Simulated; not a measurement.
Is this HfB3 stable against decomposition?

These are results of an electronic-structure code, DFT PBE, scalar-relativistic, plane waves, PAW, not measurements. Settings: cutoff 420 eV, Γ-centred meshes spaced at most about 0.3 Å⁻¹, and about 0.25 Å⁻¹ or finer for metals (2π included), Gaussian smearing. No spin polarisation.

Energies over the elements count from the elements' standard structures at the same level, with no fitted energy shifts.

All energies are static (0 K, no zero-point motion). Spin–orbit coupling, which can matter for Hf, is left out.

The competitors are the elements and 4 reference phases of this chemical system (from databases or known types: HfB, HfB12, HfB2, HfB3), relaxed at the same level; other known phases may be missing.

The candidate was reached from: a relaxed cell, shaken at random and relaxed again.

```cif
data_structure
_symmetry_space_group_name_H-M 'P 1'
_symmetry_Int_Tables_number 1
_cell_length_a 3.0321
_cell_length_b 3.0321
_cell_length_c 5.1374
_cell_angle_alpha 90.000
_cell_angle_beta 90.000
_cell_angle_gamma 120.000
_cell_volume 40.90
loop_
_atom_site_label
_atom_site_type_symbol
_atom_site_fract_x
_atom_site_fract_y
_atom_site_fract_z
_atom_site_occupancy
Hf1 Hf 0.00000 0.00000 0.50000 1
B1 B 0.00000 0.00000 0.00000 1
B2 B 0.33333 0.66667 0.15482 1
B3 B 0.33333 0.66667 0.84518 1
```

The lowest competing mixture at this composition:

```tsv
phase	space group	source	share of atoms	ΔE_f (eV/atom)
B	-	element	0.2500	0.000
HfB2	P6/mmm (No. 191)	COD	0.7500	-1.008
```

**Question.** What are the hull's energy here, the candidate's formation energy and its margin?

**Answer.** The hull lies at -0.756 eV/atom, the weighted sum of the last column. The candidate has -0.165 eV/atom, which is 0.59 eV/atom above it. The candidate matches no cell in the subsets of the Crystallography Open Database and the Materials Project at hand. A phase this far over the hull is unlikely to be made. It holds B–B nets (shortest 1.59 Å).
